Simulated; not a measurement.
GaIr:
Space group P4/mmm (No. 123); a = 2.979 Å, b = 2.979 Å, c = 3.104 Å, α = 90.00°, β = 90.00°, γ = 90.00°

| atom | site | symmetry | x | y | z |
|---|---|---|---|---|---|
| Ga | 1d | 4/mmm | 0.5000 | 0.5000 | 0.5000 |
| Ir | 1a | 4/mmm | 0.0000 | 0.0000 | 0.0000 |

Relaxed at zero pressure with DFT-PBEsol with PAW potentials.

**Question.** The volume is raised by 6 % and shape and atoms relax at that volume. What pressure results, and how do the axes share the change?

**Answer.** -12.3 GPa; a 1.8 %, b 1.8 %, c 2.3 %; the energy rises by 34 meV/atom.

The new structure:
Space group P4/mmm (No. 123); a = b = 3.0327 Å, c = 3.1745 Å, α = β = γ = 90.00°

```tsv
atom	site	symmetry	x	y	z
Ga	1d	4/mmm	0.5000	0.5000	0.5000
Ir	1a	4/mmm	0.0000	0.0000	0.0000
```

The phase is kept; no other phase was compared at this pressure.

A made-up cell: these elements were put on the sites of a structure type; the Crystallography Open Database files this formula in space group No. 221, but the cells were not matched. Whether it is the stable phase at ambient conditions was not checked. The cell lies within 0.15 Å of space group Pm-3m (CsCl type), but the stress is relaxed to nearly zero with c longer than a, so the tetragonal shape is not left over from an unfinished relaxation. The cell was relaxed with PBEsol under the symmetry of its start; of distortions, only those at the zone centre were tested. No spin polarisation was allowed. Axis ratios of metals converge slowly with the k-mesh, so a and c are less sure than the volume. Spin–orbit coupling is left out wherever it is not named.

Potentials: the earlier of the program's two PAW sets. The files were generated under PBE; for other functionals the program regenerates the frozen cores, and for LDA and PBEsol the local potential too.
